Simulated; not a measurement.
AgI:
Space group P6₃mc (No. 186); a = b = 4.651 Å, c = 7.597 Å, α = β = 90.00°, γ = 120.00°

| atom | site | symmetry | x | y | z |
|---|---|---|---|---|---|
| I | 2b | 3m. | 0.3333 | 0.6667 | 0.0026 |
| Ag | 2b | 3m. | 0.6667 | 0.3333 | 0.1274 |

Relaxed with r²SCAN.

Task: Decompose the optical modes at the zone centre into irreducible representations, and say which are infrared and Raman allowed.

Result: Point group 6mm: Γ_opt = A1 + 2B1 + E1 + 2E2. Infrared: A1, E1. Raman: A1, E1, E2.

Task: Assign frequencies (DFPT, r²SCAN in a plane-wave PAW code; without the LO–TO term).

Result: E2 18, B1 73, A1 96, E1 97, E2 103, B1 116 cm⁻¹.

Subscripts of B labels follow the axes of the standard setting.

Space group P6_3mc (wurtzite). The r²SCAN relaxation kept the symmetry of its start; of distortions, only those at the zone centre were tested. The run is not spin-polarised. Scalar-relativistic: spin–orbit coupling is off unless named, which matters more the heavier the elements.

Potentials: the later of the program's two PAW sets.
